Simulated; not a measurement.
La₃In:
```
La3In
1.0
    5.07767     0.00000     0.00000
    0.00000     5.07767     0.00000
    0.00000     0.00000     5.07767
La In
3 1
Direct
  0.50000   0.50000   0.00000
  0.00000   0.50000   0.50000
  0.50000   0.00000   0.50000
  0.00000   0.00000   0.00000
```

Relaxed with PBE. Special points in fractions of this cell's reciprocal vectors: Γ (0.000, 0.000, 0.000); X (0.000, 0.500, 0.000); M (0.500, 0.500, 0.000); R (0.500, 0.500, 0.500).

Q: List the band energies nearest the Fermi level at these points for PBE in a plane-wave PAW code.

A: In eV from the Fermi level; about four levels below and three above (degenerate sets whole), none deeper than 8.9 eV; points with the same levels are listed once.

| k | below | above |
|---|---|---|
| Γ | -0.89 -0.89 -0.85 -0.85 -0.85 | 0.78 0.78 0.78 |
| X | -1.22 -0.73 -0.73 -0.56 | 0.59 1.00 1.08 |
| M | -1.37 -1.37 -0.03 -0.03 | 0.23 0.64 1.02 1.02 |
| R | -5.33 -1.11 -1.11 -1.11 | 0.25 0.25 0.25 |

Space group Pm-3m (Cu3Au type). The first step of the workflow began from a Materials Project structure, measured or hypothetical; the Crystallography Open Database files this formula in space group No. 221, but the cells were not matched. Whether it is the stable phase at ambient conditions was not checked. The cell was relaxed with PBE under the symmetry of its start; its stability against distortions is not shown here. Scalar-relativistic: spin–orbit coupling is off unless named, which matters more the heavier the elements.

Potentials: the later of the program's two PAW sets.
